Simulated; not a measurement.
ZnGa2Se4:
Space group I-4 (No. 82); a = b = 5.5658 Å, c = 10.9360 Å, α = β = γ = 90.00°

```json
[
 {"atom": "Zn", "site": "2b", "symmetry": "-4..", "x": "0.0000", "y": "0.0000", "z": "0.5000"},
 {"atom": "Ga", "site": "2d", "symmetry": "-4..", "x": "0.5000", "y": "0.0000", "z": "0.2500"},
 {"atom": "Ga", "site": "2a", "symmetry": "-4..", "x": "0.0000", "y": "0.0000", "z": "0.0000"},
 {"atom": "Se", "site": "8g", "symmetry": "1", "x": "0.2362", "y": "0.2571", "z": "0.1323"}
]
```
(The calculation used a cell of 7 atoms; values per cell refer to that cell.)

Relaxed with the unnamed program at the r²SCAN level (PAW). Indices refer to the conventional cell of I-4, a = b = 5.566 Å, c = 10.936 Å, α = β = γ = 90.00°.

Simulate the powder diffraction pattern (Co Kα, λ = 1.79026 Å; lines above 1 %) up to 2θ = 90°.

Simulated powder pattern, Co Kα, λ = 1.79026 Å (kinematic, ideal powder, no thermal factors, no anomalous dispersion; the 30 strongest lines at most, above 1 %, up to 2θ = 90°):

| 2θ (°) | d (Å) | I/Imax (%) | hkl |
|---|---|---|---|
| 18.84 | 5.468 | 1.1 | (002) |
| 20.79 | 4.960 | 6.9 | (101) |
| 26.29 | 3.936 | 2.9 | (110) |
| 32.55 | 3.194 | 100 | (112) |
| 34.14 | 3.049 | 4.4 | (103) |
| 37.53 | 2.783 | 2.2 | (200) |
| 42.31 | 2.480 | 3.3 | (202) |
| 43.29 | 2.427 | 5.5 | (121)+(211) |
| 46.99 | 2.245 | 2.1 | (114) |
| 51.63 | 2.056 | 1.9 | (213)+(123) |
| 52.17 | 2.036 | 1.5 | (105) |
| 54.12 | 1.968 | 23 | (220) |
| 54.64 | 1.950 | 44 | (204) |
| 58.60 | 1.829 | 1.9 | (301) |
| 64.59 | 1.675 | 28 | (312)+(132) |
| 65.53 | 1.654 | 13 | (116) |
| 78.06 | 1.421 | 1.5 | (323)+(233) |
| 80.08 | 1.391 | 7.3 | (400) |
| 81.81 | 1.367 | 3.4 | (008) |
| 84.04 | 1.337 | 1.1 | (226) |
| 89.13 | 1.276 | 6.0 | (332) |
| 89.98 | 1.266 | 11 | (136)+(316) |

The first step of the workflow began from a Materials Project structure, measured or hypothetical; the Crystallography Open Database copy checked does not list it. Whether it is the stable phase at ambient conditions was not checked. The cell was relaxed with r²SCAN under the symmetry of its start; whether a distortion lowers the energy is not shown.

Potentials: the later of the program's two PAW sets.
